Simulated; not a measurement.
Input:

Input:
```yaml
crystal:
  lattice:
    - [10.344066, 0.0, 0.0]
    - [0.0, 3.596218, 0.0]
    - [0.0, 0.0, 4.248279]
  atoms:
    - { symbol: Mg, position: [0.1221, 0.25, 0.1277] }
    - { symbol: Mg, position: [0.3779, 0.75, 0.6277] }
    - { symbol: Mg, position: [0.8779, 0.75, 0.8723] }
    - { symbol: Mg, position: [0.6221, 0.25, 0.3723] }
    - { symbol: S, position: [0.8495, 0.25, 0.5023] }
    - { symbol: S, position: [0.6505, 0.75, 0.0023] }
    - { symbol: S, position: [0.1505, 0.75, 0.4977] }
    - { symbol: S, position: [0.3495, 0.25, 0.9977] }
kpoints:
  mp_grid: { grid: [3, 7, 6] }
basis: { xc_grid: 2 }
hamiltonian:
  xc: pbesol
  pseudopotentials: { kind: paw }
scf:
  occupations: { method: gaussian, width: 0.05 }
relax:
  f_tol: 0.02
  max_steps: 150
  cell: {}
output: { eigenvalues: true }
```

Output (shortened):

```
Pseudopotential: Mg, paw, valence charge 10
Pseudopotential: S, paw, valence charge 6
Functional definition: PBEsol
Crystal: 8 atoms, lattice volume = 158.034 Å³
Basis set: ecut = 420 eV, 3061 PW (Γ), exchange–correlation on 144×50×60 points (8 copies of the dense FFT grid, shifted against one another)
Bands: 40, of which v1, the nominal top of the filled ones, is band 32 counted from 1 (31 counted from 0)
Symmetry: 8 space group operations
Space group: Pnma (ITA 62), of the structure as read, at distance tolerance 5.4e-5 Å
k-points: 32 of 126
SCF 1 converged in 6 iterations: F = -11195.074517 eV  dr2 = 1.08e-8
relax step   1: F+E_penalty+E_count = -11195.07451685 eV  Δ(F+E_penalty+E_count) = +0.000e0 eV  max|allowed force component| = 1.073e0 eV/Å  Δτ_max = 0.0000 Å  P = +1.251 GPa  Ω = 158.034 Å³  (6 SCF iters, dr2 threshold 1.00e-7 eV, accepted)
Crystal: 8 atoms, lattice volume = 157.116 Å³
Basis set: ecut = 420 eV, 3071 PW (Γ), exchange–correlation on 144×50×60 points (8 copies of the dense FFT grid, shifted against one another)
SCF 2 converged in 6 iterations: F = -11196.404833 eV  dr2 = 7.03e-8
relax step   2: F+E_penalty+E_count = -11196.40483278 eV  Δ(F+E_penalty+E_count) = -1.330e0 eV  max|allowed force component| = 7.498e-1 eV/Å  Δτ_max = 0.1286 Å  P = -0.319 GPa  Ω = 157.116 Å³  energy of the carried Pulay correction = +3.012e-5 eV  (6 SCF …
Crystal: 8 atoms, lattice volume = 152.718 Å³
Basis set: ecut = 420 eV, 2975 PW (Γ), exchange–correlation on 144×50×60 points (8 copies of the dense FFT grid, shifted against one another)
SCF 3 converged in 6 iterations: F = -11197.312457 eV  dr2 = 4.74e-8
relax step   3: F+E_penalty+E_count = -11197.31245694 eV  Δ(F+E_penalty+E_count) = -9.076e-1 eV  max|allowed force component| = 9.077e-1 eV/Å  Δτ_max = 0.1117 Å  P = -0.903 GPa  Ω = 152.718 Å³  energy of the carried Pulay correction = +1.769e-4 eV  (6 SCF …
Crystal: 8 atoms, lattice volume = 146.620 Å³
Basis set: ecut = 420 eV, 2851 PW (Γ), exchange–correlation on 144×50×60 points (8 copies of the dense FFT grid, shifted against one another)
SCF 4 converged in 5 iterations: F = -11198.144565 eV  dr2 = 7.09e-7
relax step   4: F+E_penalty+E_count = -11198.14456534 eV  Δ(F+E_penalty+E_count) = -8.321e-1 eV  max|allowed force component| = 9.265e-1 eV/Å  Δτ_max = 0.1481 Å  P = -0.882 GPa  Ω = 146.620 Å³  energy of the carried Pulay correction = +3.875e-4 eV  (5 SCF …
Crystal: 8 atoms, lattice volume = 144.104 Å³
Basis set: ecut = 420 eV, 2805 PW (Γ), exchange–correlation on 144×50×60 points (8 copies of the dense FFT grid, shifted against one another)
SCF 5 converged in 5 iterations: F = -11198.695326 eV  dr2 = 5.88e-7
relax step   5: F+E_penalty+E_count = -11198.69532628 eV  Δ(F+E_penalty+E_count) = -5.508e-1 eV  max|allowed force component| = 8.805e-1 eV/Å  Δτ_max = 0.2000 Å  P = -0.912 GPa  Ω = 144.104 Å³  energy of the carried Pulay correction = +4.768e-4 eV  (5 SCF …
Crystal: 8 atoms, lattice volume = 140.425 Å³
Basis set: ecut = 420 eV, 2753 PW (Γ), exchange–correlation on 144×50×60 points (8 copies of the dense FFT grid, shifted against one another)
SCF 6 converged in 6 iterations: F = -11199.170587 eV  dr2 = 2.98e-8
relax step   6: F+E_penalty+E_count = -11199.17058735 eV  Δ(F+E_penalty+E_count) = -4.753e-1 eV  max|allowed force component| = 5.693e-1 eV/Å  Δτ_max = 0.1902 Å  P = -0.396 GPa  Ω = 140.425 Å³  energy of the carried Pulay correction = +6.102e-4 eV  (6 SCF …
Crystal: 8 atoms, lattice volume = 139.956 Å³
Basis set: ecut = 420 eV, 2737 PW (Γ), exchange–correlation on 144×50×60 points (8 copies of the dense FFT grid, shifted against one another)
SCF 7 converged in 6 iterations: F = -11199.525921 eV  dr2 = 6.29e-8
relax step   7: F+E_penalty+E_count = -11199.52592052 eV  Δ(F+E_penalty+E_count) = -3.553e-1 eV  max|allowed force component| = 2.775e-1 eV/Å  Δτ_max = 0.2000 Å  P = -0.331 GPa  Ω = 139.956 Å³  energy of the carried Pulay correction = +6.275e-4 eV  (6 SCF …
Crystal: 8 atoms, lattice volume = 139.188 Å³
Basis set: ecut = 420 eV, 2727 PW (Γ), exchange–correlation on 144×50×60 points (8 copies of the dense FFT grid, shifted against one another)
SCF 8 converged in 5 iterations: F = -11199.666304 eV  dr2 = 5.71e-7
relax step   8: F+E_penalty+E_count = -11199.66630430 eV  Δ(F+E_penalty+E_count) = -1.404e-1 eV  max|allowed force component| = 2.351e-2 eV/Å  Δτ_max = 0.1542 Å  P = -0.007 GPa  Ω = 139.188 Å³  energy of the carried Pulay correction = +6.558e-4 eV  (5 SCF …
Crystal: 8 atoms, lattice volume = 139.164 Å³
Basis set: ecut = 420 eV, 2707 PW (Γ), exchange–correlation on 144×50×60 points (8 copies of the dense FFT grid, shifted against one another)
the search or the solves at the SCF's close seem to have found levels that the self-consistency loop had missed (the run counts 1) …
SCF 9 converged in 4 iterations: F = -11199.669455 eV  dr2 = 3.53e-7
relax step   9: F+E_penalty+E_count = -11199.66945483 eV  Δ(F+E_penalty+E_count) = -3.151e-3 eV  max|allowed force component| = 2.381e-3 eV/Å  Δτ_max = 0.0209 Å  P = -0.001 GPa  Ω = 139.164 Å³  energy of the carried Pulay correction = +6.567e-4 eV  (4 SCF …
Crystal: 8 atoms, lattice volume = 139.164 Å³
Basis set: ecut = 420 eV, 2707 PW (Γ), exchange–correlation on 144×50×50 points (8 copies of the dense FFT grid, shifted against one another)
SCF 10 converged in 5 iterations: F = -11199.668844 eV  dr2 = 1.36e-11
relax step  10: F+E_penalty+E_count = -11199.66884423 eV  Δ(F+E_penalty+E_count) = +6.106e-4 eV  max|allowed force component| = 2.561e-3 eV/Å  Δτ_max = 0.0000 Å  P = +0.000 GPa  Ω = 139.164 Å³  stress off target by 1.28e-2 GPa  SCF on the basis re-selected at …
SCF converged after 5 iterations
Stability not checked: this state was not tested for a lower state beside it, because too few of the mixer's solves of this state at the end of the SCF gave a …
Free energy (F): -11199.668844 eV
Harris-Foulkes:  -11199.668844 eV  (|F-HF|=0.00e0)
Internal energy: -11199.668844 eV  (E = F + TS)
E sigma→0 (E₀):  -11199.668844 eV
Fermi energy:    7.840509 eV
--- Per-component energies (eV) ---
  E_band       = -1314.566037
  E_kinetic    = 740.642104
  E_local      = -6638.365233  (includes V_loc(G=0)·N_el)
  E_nonlocal   = 497.056734
  E_hartree    = 2360.987900
  E_xc         = -505.769012
  E_vxc        = -506.992594  (∫ρ·V_xc dr)
  E_paw        = -3462.692447  (= ΣΔE_a)
  E_vpaw       = -128.882801  (= ΣTr[D̂ρ^β])
  E_aug_tail   = -0.000011  (compensation charges beyond the density's cutoff)
  E_ewald      = -4192.012126
  E_core_change = 0.483246  (= ΣΔE_core)
  E_smearing   =  0.000000  (= −TS)
  E_closure    = 0.000000  (closes the sum)
  Σ components = -11199.668844   (vs F -11199.668844, Δ=0.00e0)
--- Forces (eV/Å), atoms counted from 1 ---
  atom   1  Mg    -0.00088099     0.00000000     0.00256092
  atom   2  Mg     0.00088099     0.00000000     0.00256092
  atom   3  Mg     0.00088099     0.00000000    -0.00256092
  atom   4  Mg    -0.00088099     0.00000000    -0.00256092
  atom   5  S      0.00020351     0.00000000    -0.00200779
  atom   6  S     -0.00020351     0.00000000    -0.00200779
  atom   7  S     -0.00020351     0.00000000     0.00200779
  atom   8  S      0.00020351     0.00000000     0.00200779
  max |Σ_I F_I| component: 8.67e-19 eV/Å
--- Stress (GPa, compression-positive) ---
       -0.012823       0.000000       0.000000
        0.000000       0.001819       0.000000
        0.000000       0.000000       0.011247
  P = ⅓ Tr σ = 0.0001 GPa (0.001 kbar)
--- Band table (eV; the first three rows and the last of 32) ---
  k-point 0: bands = ["-67.8190", "-67.8188", "-67.8188", "-67.8185", "-34.7659", "-34.7628", "-34.7628", "-34.7623", "-34.7621", "-34.7609", "-34.7609", "-34.7608", "-34.7608", "-34.7595", "-34.7594", "-34.7594", "-6.2741", "-5.5116", "-5.5115", "-4.5309", …
  k-point 1: bands = ["-67.8190", "-67.8188", "-67.8188", "-67.8186", "-34.7654", "-34.7638", "-34.7638", "-34.7629", "-34.7620", "-34.7608", "-34.7608", "-34.7607", "-34.7607", "-34.7606", "-34.7598", "-34.7596", "-6.0892", "-5.3792", "-5.3791", "-4.5159", …
  k-point 2: bands = ["-67.8188", "-67.8187", "-67.8187", "-67.8186", "-34.7657", "-34.7657", "-34.7643", "-34.7641", "-34.7630", "-34.7613", "-34.7609", "-34.7606", "-34.7606", "-34.7605", "-34.7605", "-34.7599", "-5.5940", "-5.0811", "-5.0811", "-4.5990", …
  k-point 31: bands = ["-67.8186", "-67.8186", "-67.8186", "-67.8186", "-34.7656", "-34.7656", "-34.7650", "-34.7650", "-34.7632", "-34.7632", "-34.7626", "-34.7626", "-34.7621", "-34.7621", "-34.7620", "-34.7620", "-4.5444", "-4.5444", "-4.5184", "-4.5184", …
--- Relaxed structure (9 steps of the walk, 9 accepted, 1 SCFs on fresh bases) ---
  F+E_penalty+E_count = -11199.66884423 eV   max|allowed force component| = 2.561e-3 eV/Å   (the final SCF, on the basis selected at the relaxed cell)
  cell:  # Å, volume = 139.1637 Å³
    - [10.363591776420025, 0.0, 0.0]
    - [0.0, 3.6642014576332618, 0.0]
    - [0.0, 0.0, 3.664682609993776]
  atoms:
    - { symbol: Mg, position: [0.12502207487520975, 0.25000000000000006, 0.2493941423253259] }
    - { symbol: Mg, position: [0.37497792512479033, 0.7500000000000001, 0.7493941423253261] }
    - { symbol: Mg, position: [0.8749779251247899, 0.7500000000000001, 0.7506058576746742] }
    - { symbol: Mg, position: [0.6250220748752097, 0.25000000000000006, 0.25060585767467414] }
    - { symbol: S, position: [0.8750045391234094, 0.25000000000000006, 0.25048084251532016] }
    - { symbol: S, position: [0.6249954608765906, 0.7500000000000001, -0.24951915748467982] }
    - { symbol: S, position: [0.1249954608765906, 0.7500000000000001, 0.7495191574846799] }
    - { symbol: S, position: [0.3750045391234094, 0.25000000000000006, 1.2495191574846798] }
```

Space group Fm-3m (rock salt). Symmetry was held in the PBEsol (later HSE06) relaxation. Point labels and valley counts follow the cell and symmetry of the run, lower than the named group.

Potentials: the later of the program's two PAW sets.

The program is a plane-wave DFT code.
